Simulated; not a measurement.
CsCl (CsCl type, space group No. 221) at seven volumes, PBEsol in a plane-wave PAW code, scaled uniformly. One row is withheld.

```json
[
 {"V (Å³/atom)": "30.634", "P (GPa)": "2.24", "gap on the k-mesh (eV)": "5.07"},
 {"V (Å³/atom)": "31.644", "P (GPa)": "1.35", "gap on the k-mesh (eV)": "5.13"},
 {"V (Å³/atom)": "32.654", "P (GPa)": "0.61", "gap on the k-mesh (eV)": "5.18"},
 {"V (Å³/atom)": "33.664", "P (GPa)": "0.00", "gap on the k-mesh (eV)": "5.23"},
 {"V (Å³/atom)": "34.674", "P (GPa)": "-0.50", "gap on the k-mesh (eV)": "5.11"},
 {"V (Å³/atom)": "35.684", "P (GPa)": "?", "gap on the k-mesh (eV)": "?"},
 {"V (Å³/atom)": "36.693", "P (GPa)": "-1.27", "gap on the k-mesh (eV)": "4.86"}
]
```

Fit the shown pressures and predict the withheld one.

P = (3/2)B₀(x^(7/2) − x^(5/2))[1 + (3/4)(B′ − 4)(x − 1)] with x = (V₀/V)^(2/3). Least squares on the six rows gives V₀ = 33.667 Å³/atom, B₀ = 18.5 GPa, B′ = 5.27. At V = 35.684, x = 0.9620 and P = -0.92 GPa. The run itself gave -0.92 GPa.

Do the same for the gap.

A parabola in y = ln(V/V₀) gives E_g = 5.19 + (-1.3)y + (-29)y² eV; at y = 0.0582 that is 5.01 eV. The run gave 4.98 eV. The parabola is only a rough interpolation here: the gap climbs slowly up to 33.664 Å³/atom and then falls faster, a kink that marks a change of band edge and that no smooth curve follows. The 7×7×7 mesh holds Γ but no zone-boundary points, so the true gap can be smaller and the kink can lie elsewhere.

Space group Pm-3m (CsCl type). Symmetry was held in the PBEsol relaxation. Scalar-relativistic: spin–orbit coupling is off unless named, which matters more the heavier the elements.

Potentials: the later of the program's two PAW sets.
